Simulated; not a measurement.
**Property card for AlIr**

AlIr (rock salt, Fm-3m), a = b = c = 5.007 Å, α = β = γ = 90.00°; the cell used has 2 atoms.

Space group Fm-3m (No. 225), rock salt; conventional cell a = b = c = 5.007 Å, α = β = γ = 90.00°.

Method: r²SCAN in a plane-wave PAW code. Structure relaxed to zero pressure with the same functional. Other levels are named where they apply.

### Cell and energy

```
Quantity                                                       Result
-----------------------------------------------------  --------------
Volume per atom                                              15.69 Å³
Density                                                   11.60 g/cm³
Formation energy from the elements (no fitted shifts)  -0.038 eV/atom
```

### Electronic structure

```
Quantity                                                                                                    Value
------------------------------------  ---------------------------------------------------------------------------
Electronic character                  no gap, with almost no states at the Fermi level (zero-gap or semimetallic)
Density of states at the Fermi level                                 0.03 states/eV per atom (mean over ±0.08 eV)
HSE06 gap on the r²SCAN cell              0.09 eV (a hybrid on a coarse mesh can open a false gap in a semimetal)
Gap with spin–orbit coupling                                                   about 0.14 eV on the mesh and path
```

### Mechanics

```
Property                                                                Value
-------------------------------------  --------------------------------------
Bulk modulus (Birch–Murnaghan fit)                                    167 GPa
Pressure derivative B′                                                    4.4
Elastic constants (relaxed ions, GPa)      C11 = 333, C12 = 84.3, C44 = -94.2
Mechanical stability                   unstable (C has a negative eigenvalue)
```

### Charges

```
Property                     Result
-------------  --------------------
Bader charges  Ir -2.01, Al +2.01 e
```

The start of the workflow was typed in or built on a structure type; neither database checked (COD, Materials Project) lists it. This rock-salt cell is hypothetical: real AlIr has the CsCl structure, so the values above are not those of the known compound. The r²SCAN relaxation kept the symmetry of its start. The run is not spin-polarised. As this level gives no gap, shear constants depend on the k-mesh and smearing (Fermi–Dirac, 0.1 eV here). The references are the lowest solids computed at this level, not always the standard phases. Spin–orbit coupling is left out wherever it is not named.

Potentials: the earlier of the program's two PAW sets. The files were generated under PBE; for other functionals the program regenerates the frozen cores, and for LDA and PBEsol the local potential too.
